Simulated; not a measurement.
**Sc2NS2 as a free-standing sheet: computed properties**

Sc2NS2:
```yaml
crystal:
  lattice:
    - [3.32121, 0.00000, 0.00000]
    - [-1.66061, 2.87626, 0.00000]
    - [0.00000, 0.00000, 38.00000]
  atoms:
    - { symbol: S, position: [0.33333, 0.66667, 0.42319] }
    - { symbol: Sc, position: [0.66667, 0.33333, 0.46657] }
    - { symbol: N, position: [0.00000, 0.00000, 0.50000] }
    - { symbol: Sc, position: [0.33333, 0.66667, 0.53343] }
    - { symbol: S, position: [0.66667, 0.33333, 0.57681] }
```
Free-standing layer in the xy plane with vacuum along z and no interaction between images.

Method: r²SCAN+D4 (plane waves, PAW). Lattice and atoms are relaxed at this level; other levels are named.

### Structure

* **In-plane lattice**: a = 3.321 Å
* **Distance between the outermost nuclei**: 5.84 Å

### Electronic structure

Electronic character: metallic
Work function: 7.17 eV

### Charges

Bader charges: S -0.88, Sc +1.83, N -1.89 e

Space group P-3m1 (M2XT2 MXene (fcc sites)-type). The layer was typed in or built on a layer type; whether it exists free-standing was not checked. The cell was relaxed with r²SCAN+D4 under the symmetry of its start; whether a distortion lowers the energy is not shown. The workflow began spin-polarised and lost its moments.

Potentials: the later of the program's two PAW sets.
